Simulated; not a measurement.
A starting guess for NbAs:

```
CELL_PARAMETERS angstrom
      3.18348     0.00000     0.00000
      0.00000     3.18348     0.00000
      0.00000     0.00000     3.18348
ATOMIC_POSITIONS crystal
  Nb 0.00000 0.00000 0.00000
  As 0.50000 0.50000 0.50000
```

Task: What pressure does the unnamed program at the r²SCAN level (PAW) find here?

Result: 4.4 GPa.

Task: Cell and atoms are relaxed under the start's symmetry. What changes?

Result: The volume grows by 2.4 % and the energy changes by -5 meV/atom; space group Pm-3m. Structure at the end of this first relaxation, on a coarse k-mesh:
```
CELL_PARAMETERS angstrom
      3.20878     0.00000     0.00000
      0.00000     3.20878     0.00000
      0.00000     0.00000     3.20878
ATOMIC_POSITIONS crystal
  Nb 0.00000 0.00000 0.00000
  As 0.50000 0.50000 0.50000
```

A made-up cell: these elements were put on the sites of a structure type; neither database checked (COD, Materials Project) lists it. COD files the formula under space group No. 109, so this cell is another polymorph or a model. Whether it is the stable phase at ambient conditions was not checked. Symmetry was held in the r²SCAN relaxation; its stability against distortions is not shown here. The run is not spin-polarised.

Potentials: the later of the program's two PAW sets.
